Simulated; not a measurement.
Mg3Sb2 (La2O3 or Ni2Al3 type), relaxed with PBEsol (plane waves, PAW): a = b = 4.5516 Å, c = 7.1768 Å, α = β = 90.00°, γ = 120.00°.

| Property | Value |
|---|---|
| gap (eV) | 0.10 |
| ΔH_f (eV/atom) | -0.38 |
| B₀ by P(V) fit (GPa) | 45.0 |
| electron conductivity mass (mₑ) | 0.18 |

Problem. The same phase is relaxed and computed with r²SCAN in the same code. What are the cell and these values now?

Solution. a = 4.568 Å, b = 4.568 Å, c = 7.243 Å, α = 90.00°, β = 90.00°, γ = 120.00°.

gap (eV): 0.60
ΔH_f (eV/atom): -0.49
B₀ by P(V) fit (GPa): 45.9
electron conductivity mass (mₑ): 0.20

All cells were relaxed under the symmetry of their starts (and spin orders); stability against distortions was not tested throughout. Spin–orbit coupling is left out wherever it is not named.

Potentials: the later of the program's two PAW sets.

The program is a plane-wave DFT code.

Formation energies count from the lowest solids of the elements computed at the same level, not from gases.
